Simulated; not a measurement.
Sn (diamond, Fd-3m) at seven volumes, plane-wave PAW PBEsol, scaled uniformly. One row is withheld.

| V (Å³/atom) | P (GPa) |
|---|---|
| 31.837 | 4.89 |
| 32.887 | 2.96 |
| 33.936 | ? |
| 34.986 | -0.01 |
| 36.035 | -1.14 |
| 37.085 | -2.09 |
| 38.134 | -2.90 |

Problem. Fit the shown pressures and predict the withheld one.

Solution. P = (3/2)B₀(x^(7/2) − x^(5/2))[1 + (3/4)(B′ − 4)(x − 1)] with x = (V₀/V)^(2/3). Least squares on the six rows gives V₀ = 34.981 Å³/atom, B₀ = 41.3 GPa, B′ = 4.84. At V = 33.936, x = 1.0204 and P = 1.35 GPa. The run itself gave 1.34 GPa.

This is a known low-temperature phase of the composition, computed here at zero pressure and temperature. The cell was relaxed with PBEsol under the symmetry of its start; of distortions, only those at the zone centre were tested. Spin–orbit coupling is left out wherever it is not named.

Potentials: the earlier of the program's two PAW sets. The files were generated under PBE; for other functionals the program regenerates the frozen cores, and for LDA and PBEsol the local potential too.
